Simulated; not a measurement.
Method: LDA, scalar-relativistic; collinear spin; PAW, 600 eV, 8×8×8 k-mesh, Gaussian smearing of 0.05 eV. The datasets are the program's generated set soft_2.

A crystal of composition XMnSi, relaxed at this level of theory, gives this pattern between 10° and 80°.

Cu Kα1 powder pattern (kinematic, no thermal factors).
2θ (°) (relative intensity): 19.94 (12), 24.50 (43), 31.79 (100), 40.52 (12), 43.12 (29), 47.92 (15), 47.94 (9), 50.22 (7), 54.55 (22), 60.66 (21), 66.42 (6), 68.27 (12), 68.30 (6), 71.95 (20), 79.03 (3), 79.06 (5)

Which lattice and cell does the pattern come from?

Hexagonal, space group P-6m2 (No. 187), a = 4.192 Å, b = 4.192 Å, c = 4.449 Å, α = 90.00°, β = 90.00°, γ = 120.00°. The line positions fix the lattice at most, not the space group, and lines under 1 % of the strongest aren't listed; this is the group of the computed cell.

The calculation on XMnSi, where X is one element, gave:

```yaml
Band_gap: zero (metallic)
Density_of_states_at_the_Fermi_level: 1.8 states/(eV·atom)
Magnetic_state: ferromagnetic (the only order tried)
Site_spin_moments: Mn 2.83 μB
Spin_moment_of_the_cell: 3.22 μB
f_electrons_orthogonalised_atomic_orbitals: X 0.48
Formation_energy_from_the_elements_0_K_uncorrected: -0.09 eV/atom
```

Sites: X on 1a, Mn on 1f, Si on 1d.

Which element is X?
A. Ac
B. Th
C. Pa
D. Ra

A. X is Ac, so the compound is AcMnSi.

The structure was built from a prototype; whether the compound forms in it isn't claimed.

Spin–orbit coupling, which matters for such heavy elements, is left out. The run wasn't fully tested for a lower electronic state. Site moments are of spin, integrated over atomic spheres. Only parallel moments were tried, so the real magnetic order may be another.

Cost: the run behind this (3 atoms in its input, 2 SCF iterations) needed 87 s of wall time on 4 threads of Arm Neoverse N1, with a peak memory of 0.98 GiB. Launch command: `dft run input.yaml --threads 4 --pin off --max-ram 4096MiB --backend cpu --events-out ev --progress --plain --runs-dir out`. The host was shared, and the program was a development build.
